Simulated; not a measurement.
Total density of states per atom from plane-wave PAW r²SCAN, in 0.25 eV bins, energy from the Fermi level:

```
E (eV) | states/eV/atom
    -7.85 | # 0.22
    -7.60 | # 0.21
    -7.35 | # 0.20
    -7.10 | # 0.10
    -6.85 |  0.01
    -6.60 |  0.00
    -6.35 |  0.00
    -6.10 |  0.00
    -5.85 | # 0.10
    -5.60 | ## 0.43
    -5.35 | ### 0.56
    -5.10 | #### 0.67
    -4.85 | ############################## 5.31
    -4.60 | #### 0.68
    -4.35 | ## 0.35
    -4.10 | ### 0.45
    -3.85 | #### 0.71
    -3.60 | ####### 1.22
    -3.35 | ###### 1.12
    -3.10 | ######## 1.41
    -2.85 | ########### 1.99
    -2.60 | ###### 1.11
    -2.35 | ########## 1.83
    -2.10 | ########### 1.94
    -1.85 | ############# 2.31
    -1.60 | ###### 0.98
    -1.35 | #### 0.76
    -1.10 | ### 0.51
    -0.85 | ### 0.46
    -0.60 | #### 0.75
    -0.35 | ##### 0.93
    -0.10 | #### 0.70
     0.15 | ### 0.50
     0.40 | ## 0.40
     0.65 | ## 0.36
     0.90 | ## 0.31
     1.15 | # 0.25
     1.40 | # 0.19
     1.65 | # 0.26
     1.90 | ### 0.50
     2.15 | ################ 2.74
     2.40 | ############## 2.55
     2.65 | ## 0.37
     2.90 | ## 0.33
     3.15 | ### 0.56
     3.40 | ### 0.53
     3.65 | ### 0.56
     3.90 | ### 0.59
     4.15 | ### 0.58
     4.40 | #### 0.62
     4.65 | #### 0.68
```

Q: Which compound is it?
A. CeFeSi, P4/nmm (Ce on 2c, Fe on 2a, Si on 2c)
B. GdSi2Ni2, I4/mmm (Gd on 2a, Si on 4e, Ni on 4d)
C. Y2Al3Si2, C2/m (Y on 4i, Al on 4i, Al on 2a, Si on 4i)
D. LaGe2Pd2, I4/mmm (La on 2a, Ge on 4e, Pd on 4d)

A: B, GdSi2Ni2, I4/mmm (Gd on 2a, Si on 4e, Ni on 4d). Within 0.5 eV of the Fermi level: Ni 3d 50 %, Si 3p 21 %, Gd 5d 20 %. Projections are on Löwdin-orthogonalised atomic valence shells; empty p or d shells of many metals are not among them.

The first step of the workflow began from a Materials Project structure, measured or hypothetical; the Crystallography Open Database copy checked does not list it. Its standing as an ambient phase is unchecked. The r²SCAN relaxation kept the symmetry of its start; its stability against distortions is not shown here. The final state is ferromagnetic, the only order run, not a proven ground state. The 4f shell is in the valence, and the state reached may lie above the lowest one. Other orbital occupations within this spin state were not tried. No Hubbard U is applied. Scalar-relativistic: spin–orbit coupling is off unless named, which matters more the heavier the elements.

Potentials: the later of the program's two PAW sets.
